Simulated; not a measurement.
One stationary structure of MoS$_{2}$. Computed with PBE (plane waves to 420 eV, PAW, scalar-relativistic).

```
CELL_PARAMETERS angstrom
      4.73608     0.00000     0.00000
     -2.36804     4.10156     0.00000
      0.00000     0.00000    10.57223
ATOMIC_POSITIONS crystal
  Mo 0.33333 0.66667 0.93961
  Mo 0.66667 0.33333 0.43961
  Mo 0.66667 0.33333 0.06039
  Mo 0.33333 0.66667 0.56039
  S  0.00000 0.00000 0.00000
  S  0.00000 0.00000 0.50000
  S  0.83746 0.16254 0.25000
  S  0.67492 0.83746 0.75000
  S  0.83746 0.67492 0.25000
  S  0.16254 0.83746 0.75000
  S  0.32508 0.16254 0.25000
  S  0.16254 0.32508 0.75000
```

Q: Determine the symmetry and give the standard cell with its independent sites.

A: Space group P6₃/mmc (No. 194); a = 4.7361 Å, b = 4.7361 Å, c = 10.5722 Å, α = 90.00°, β = 90.00°, γ = 120.00°

```csv
atom,site,symmetry,x,y,z
Mo,4f,3m.,0.6667,0.3333,0.0604
S,2a,-3m.,0.0000,0.0000,0.0000
S,6h,mm2,0.3251,0.1625,0.2500
```

Q: Give the shortest distances between elements (the closest pairs, up to four, under 3.6 Å).

A: S–S 2.31 Å; Mo–S 2.45 Å; Mo–Mo 3.02 Å.

The volume per atom comes out as 17.11 Å³ and the band gap comes out as no gap (metallic). The density of states at the Fermi level is about 0.68 states/eV/atom (0.05 eV Fermi–Dirac broadening, 9×9×4 k-mesh).

The run was made without spin polarisation, so magnetic states were not tried.

The run could not lose the symmetry of its start.

The structure is hypothetical: the first start was generated by placing the elements on the sites of the C14 (MgZn2) structure type. It is not molybdenite, the layered semiconducting form of MoS2, which has the same space group, P6₃/mmc (No. 194), but other occupied sites.
